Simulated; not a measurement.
Level of theory: DFT PBE, scalar-relativistic, plane waves, PAW. No spin polarisation.

A search for TaSnO relaxed 21 candidates briefly (structure types from databases with the species swapped and random cells on Wyckoff sites, of up to 6 atoms) and refined the best few, then tested the leader with random kicks and phonons.

Energies over the elements count from the elements' standard structures at the same level (O₂ as a molecule), with no fitted energy shifts. The references include grey tin.

Question: Which structure came out lowest?

Answer: Space group P4/mmm (No. 123), tetragonal, a = 4.042 Å, c = 7.752 Å. Ta is surrounded by 2 O at 1.93–1.95 Å and 4 Sn at 2.90 Å; Sn is surrounded by 1 Sn at 2.87 Å, 4 Ta at 2.90 Å and 4 O at 3.20 Å; O on its first site is surrounded by 2 Ta at 1.95 Å and 8 Sn at 3.20 Å; O on its second site is surrounded by 2 Ta at 1.93 Å. It came from a random cell (P4mm), after a further fall when its atoms were moved at random. Its energy over the elements is −0.90 eV/atom, and it has no gap on the mesh. Its phonons show no mode under −5 cm⁻¹ on the q points computed, but dip to 36i cm⁻¹ between them, so its stability is open. With its atoms moved at random it came back.

```cif
data_structure
_symmetry_space_group_name_H-M 'P4/mmm'
_symmetry_Int_Tables_number 123
_cell_length_a 4.0420
_cell_length_b 4.0420
_cell_length_c 7.7520
_cell_angle_alpha 90.000
_cell_angle_beta 90.000
_cell_angle_gamma 90.000
_cell_volume 126.65
loop_
_atom_site_label
_atom_site_type_symbol
_atom_site_symmetry_multiplicity
_atom_site_Wyckoff_symbol
_atom_site_fract_x
_atom_site_fract_y
_atom_site_fract_z
_atom_site_occupancy
Ta1 Ta 2 g 0.00000 0.00000 0.74901 1
Sn1 Sn 2 h 0.50000 0.50000 0.81503 1
O1 O 1 a 0.00000 0.00000 0.00000 1
O2 O 1 b 0.00000 0.00000 0.50000 1
```

It is the lowest that this search found, not a proven ground state; larger cells weren't tried, and a mixture of other phases may lie lower. These runs have no spin–orbit coupling, which can matter for Ta. The runs of the search kept here took about 110 CPU minutes on Arm Neoverse V2, a shared host. Some candidate types were left out of the draw beforehand, so a known form may be missing.
